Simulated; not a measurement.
According to PBE in a plane-wave PAW code, GaSe in the hexagonal phase (P6_3mc; Pearson symbol hP16) relaxes to a = 3.816 Å, c = 36.502 Å. Ga on 2b has 3 nearest neighbours from 2.50 Å (trigonal pyramidal); Ga on 2a has 3 nearest neighbours from 2.50 Å (trigonal pyramidal); Ga on 2b has 3 nearest neighbours from 2.50 Å (trigonal pyramidal); Ga on 2a has 3 nearest neighbours from 2.50 Å (trigonal pyramidal). Its formation energy from the elements is -0.59 eV/atom, with no fitted shifts.

The Kohn–Sham gap is 1.34 eV (smallest direct gap 1.37 eV). The valence maximum lies on the K–Γ line, 86 % of the way from K and the conduction minimum at Γ.

The first step of the workflow began from a Materials Project structure, measured or hypothetical; the Crystallography Open Database files this formula in space group No. 186, but the cells were not matched. It is not the phase usual at ambient conditions (space group No. 194). The PBE relaxation kept the symmetry of its start; whether a distortion lowers the energy is not shown. The volume lies over 15 % above that of the usual cell of this phase: another minimum, or an error of the functional. A crystal of weakly bound layers computed without a dispersion correction: the cell and the soft elastic constants depend strongly on that. The references are the lowest solids computed at this level, not always the standard phases. Scalar-relativistic: spin–orbit coupling is off unless named, which matters more the heavier the elements.

Potentials: the earlier of the program's two PAW sets.
